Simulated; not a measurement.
The relaxed structure here is a generated cell of SiNi: the first start was made by placing the elements on the sites of a structure type, and the end was not matched to a known phase here, so it may be hypothetical. Known forms of SiNi include space group No. 62.

The end point of a relaxation of SiNi. The numbers are results of r2SCAN (plane waves to 500 eV, PAW, scalar-relativistic), not measurements.

```
CELL_PARAMETERS angstrom
      3.12532     0.00000     0.00000
      0.00000     3.12532     0.00000
      0.00000     0.00000     4.65945
ATOMIC_POSITIONS crystal
  Si 0.50000 0.00000 0.65570
  Si 0.00000 0.50000 0.34430
  Ni 0.50000 0.00000 0.15638
  Ni 0.00000 0.50000 0.84362
```

### Question
Determine the symmetry and give the standard cell with its independent sites.

### Answer
Space group P4/nmm, origin choice 1 (No. 129); a = b = 3.1253 Å, c = 4.6594 Å, α = β = γ = 90.00°

```
atom  site  symmetry       x       y       z
----  ----  --------  ------  ------  ------
Si      2c       4mm  0.0000  0.5000  0.3443
Ni      2c       4mm  0.5000  0.0000  0.1564
```

### Question
Give the shortest distances between elements (the closest pairs, up to four, under 3.6 Å).

### Answer
Ni–Si 2.33 Å; Si–Si 2.64 Å; Ni–Ni 2.65 Å.

- Volume per atom = 11.38 Å³
- Density = 6.33 g/cm³
- Band gap = no gap (metallic)
- Density of states at the Fermi level = about 0.25 states/eV/atom (0.05 eV Fermi–Dirac broadening, 15×15×10 k-mesh)

No spin polarisation in the result. A magnetic state may lie lower.

The run could not lose the symmetry of its start: the end is stationary, and may be a saddle point rather than a minimum.

It was reached from a disturbed copy of a Fm-3m (No. 225) cell (rock salt type), against which it lies -0.53 eV/atom.
